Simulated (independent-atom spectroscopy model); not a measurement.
Electron backscattering and penetration of Rb₂GeF₆

Material: Rb₂GeF₆, density 4.225 g/cm³ (from a cell in the Crystallography Open Database). Simulated by single-scattering Monte Carlo in a thick homogeneous target (6000 tracks per energy, so values carry statistical noise): Dirac partial-wave elastic cross sections of free atoms and continuous slowing down by the Joy-Luo formula, without straggling or secondary electrons. Tracks are followed down to 3 % of the beam energy or 100 eV, whichever is larger.

Beam tilt 0° from the normal.

| beam (keV) | backscatter coefficient | mean exit energy / beam energy | depth holding 99 % of tracks (nm) | median deposition depth (nm) | radius holding 90 % of exits (nm) |
| --- | --- | --- | --- | --- | --- |
| 2 | 0.27 | 0.68 | 58 | 18 | 28 |
| 20 | 0.26 | 0.67 | 2200 | 730 | 1300 |
| 50 | 0.27 | 0.67 | 10000 | 3300 | 6100 |

Run: 1.5 s of CPU time on 1 thread of Intel(R) Xeon(R) Processor @ 2.60GHz (shared host), peak memory 0.87 GiB.
